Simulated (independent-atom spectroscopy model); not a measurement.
X-ray reflectivity of AlN / Si

Model calculation of the specular X-ray reflectivity by Parratt recursion with Névot-Croce roughness and Henke factors; no beam divergence or background; θ is the grazing angle of incidence, not 2θ. Photon energy 8047.8 eV; layers from the top.

| layer | density (g/cm³) | thickness (nm) | roughness of its top (nm) |
| --- | --- | --- | --- |
| AlN | 2.94 | 6.27 | 0.39 |
| Si | 2.33 | substrate | 0.88 |

(θ (°), log₁₀ R): (0.100, -0.01), (0.150, -0.01), (0.200, -0.03), (0.250, -0.64), (0.300, -1.09), (0.350, -1.42), (0.400, -1.70), (0.450, -1.97), (0.500, -2.23), (0.550, -2.48), (0.600, -2.73), (0.650, -2.95), (0.700, -3.14), (0.750, -3.29), (0.800, -3.38), (0.850, -3.46), (0.900, -3.52), (0.950, -3.59), (1.000, -3.67), (1.050, -3.76), (1.100, -3.86), (1.150, -3.97), (1.200, -4.09), (1.250, -4.20), (1.300, -4.32), (1.350, -4.42), (1.400, -4.51), (1.450, -4.59), (1.500, -4.65), (1.550, -4.71), (1.600, -4.77), (1.650, -4.84), (1.700, -4.90), (1.750, -4.98), (1.800, -5.05), (1.850, -5.13), (1.900, -5.21), (1.950, -5.29), (2.000, -5.37), (2.050, -5.44), (2.100, -5.51), (2.150, -5.58), (2.200, -5.64), (2.250, -5.71), (2.300, -5.78), (2.350, -5.84), (2.400, -5.91), (2.450, -5.98), (2.500, -6.05), (2.550, -6.12), (2.600, -6.19), (2.650, -6.26), (2.700, -6.32), (2.750, -6.39), (2.800, -6.46), (2.850, -6.53), (2.900, -6.60), (2.950, -6.67), (3.000, -6.74), (3.050, -6.80)

The reflectivity stays below one half from 0.25° on. Away from its ends the grid shows no minima deeper than 0.02 in log₁₀ R, and log₁₀ R is -6.8 at 3.05°.
